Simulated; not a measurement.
FrBr (zincblende structure)

Level of theory: DFT, r²SCAN, scalar-relativistic, no spin polarisation; plane waves to 600 eV with PAW datasets, Γ-centred 6×6×6 mesh, 0.05 eV Gaussian smearing; PAW files: the program's generated set soft_2.

```
Fr Br
1.0
     0.00000    4.16596    4.16596
     4.16596    0.00000    4.16596
     4.16596    4.16596    0.00000
Fr Br
1 1
Direct
  0.00000 0.00000 0.00000
  0.25000 0.25000 0.25000
```

This is a trial structure made by placing the elements on a prototype's sites, so it needn't be the stable form.

The cell is relaxed to zero pressure at this level.

Path: Γ–X–U | K–Γ–L–W–X, with Γ = (0.000, 0.000, 0.000), X = (-0.500, -0.500, 0.000), U = (-0.375, -0.375, 0.250), K = (-0.375, 0.000, 0.375), L = (0.000, 0.000, 0.500), W = (-0.500, -0.250, 0.250) in reciprocal vectors of the calculation's cell.

**Question.** Is it a metal or an insulator, and if it has a gap, where are the band edges on this path?

**Answer.** An insulator with a gap of 4.21 eV on the path, the valence band topping at W and the conduction band bottoming at Γ; the smallest direct gap is 4.44 eV.

Levels between -6 and 5 eV from the Fermi level at the path's named points:
```tsv
point	below E_F (eV)	above E_F (eV)
Γ	-2.34 -2.34 -2.34	2.11
X	-2.53 -2.11 -2.11	3.96 4.28
U and K	-2.46 -2.15 -2.14	3.95 4.42
L	-2.34 -2.24 -2.24	3.95 4.48
W	-2.44 -2.20 -2.11	3.98 4.32
```

Formal charges Fr⁺, Br⁻ balance and leave closed shells on every ion, so a band insulator is expected, and the gap is 4.21 eV.

Within 0.6 eV of the edges the projected states are 96 % Br 4p at the top of the valence band and 89 % Fr 7s at the bottom of the conduction band. Crossing the gap moves an electron from the anion's filled p shell to the metal's empty orbitals, as in ionic insulators.

Kohn–Sham gaps of semilocal functionals lie under measured ones, often by a third or more. Spin–orbit coupling, which matters for such heavy elements, is left out.

Timing: the r2SCAN single point behind this (2 atoms in its input) took 28 s of wall time on 2 threads (processor not recorded). The program was a development build.
